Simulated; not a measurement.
**Data sheet: MgSe (DFT)**

MgSe:
```cif
data_Mg2Se2
_chemical_formula_sum 'Mg2 Se2'
_space_group_name_H-M_alt 'P 1'
_space_group_IT_number 1
_cell_length_a 4.22023
_cell_length_b 4.22023
_cell_length_c 6.78239
_cell_angle_alpha 90.000
_cell_angle_beta 90.000
_cell_angle_gamma 120.000
loop_
_space_group_symop_operation_xyz
  'x, y, z'
loop_
_atom_site_label
_atom_site_type_symbol
_atom_site_fract_x
_atom_site_fract_y
_atom_site_fract_z
_atom_site_occupancy
Mg1 Mg 0.66667 0.33333 0.49758 1
Mg2 Mg 0.33333 0.66667 0.99758 1
Se1 Se 0.66667 0.33333 0.87742 1
Se2 Se 0.33333 0.66667 0.37742 1
```

Space group P6_3mc (No. 186), wurtzite; conventional cell a = b = 4.2202 Å, c = 6.7824 Å, α = β = 90.00°, γ = 120.00°.

Method: the unnamed program at the PBEsol level (PAW). Geometry: relaxed at this level of theory. Other levels are named where they apply.

**Cell and energy**

```yaml
volume_per_atom: 26.15 Å³
density: 3.28 g/cm³
Formation energy from the elements (no fitted shifts): -1.22 eV/atom
```

**Electronic structure**

```yaml
band_gap: 2.52 eV (direct)
valence_band_maximum: at Γ
conduction_band_minimum: at Γ
electron_effective_mass: 0.18, 0.19, 0.19 mₑ (principal values)
Electron effective mass with spin–orbit coupling: 0.18, 0.19, 0.19 mₑ (principal values)
hole_effective_mass: 0.18, 3.0, 3.0 mₑ (principal values)
HSE06 gap on the PBEsol cell: 3.64 eV
Gap with spin–orbit coupling: 2.42 eV
```

**Mechanics**

```yaml
Bulk modulus (Birch–Murnaghan fit): 474 kbar
Pressure derivative B′: 4.0
```

The workflow started from a Materials Project entry (that database holds measured and hypothetical structures alike); the Crystallography Open Database copy checked does not list it. COD files the formula under space group No. 225. Whether it is the stable phase at ambient conditions was not checked. The cell was relaxed with PBEsol under the symmetry of its start; whether a distortion lowers the energy is not shown. The references are the lowest solids computed at this level, not always the standard phases. Scalar-relativistic: spin–orbit coupling is off unless named, which matters more the heavier the elements.

Potentials: the earlier of the program's two PAW sets. The files were generated under PBE; for other functionals the program regenerates the frozen cores, and for LDA and PBEsol the local potential too.
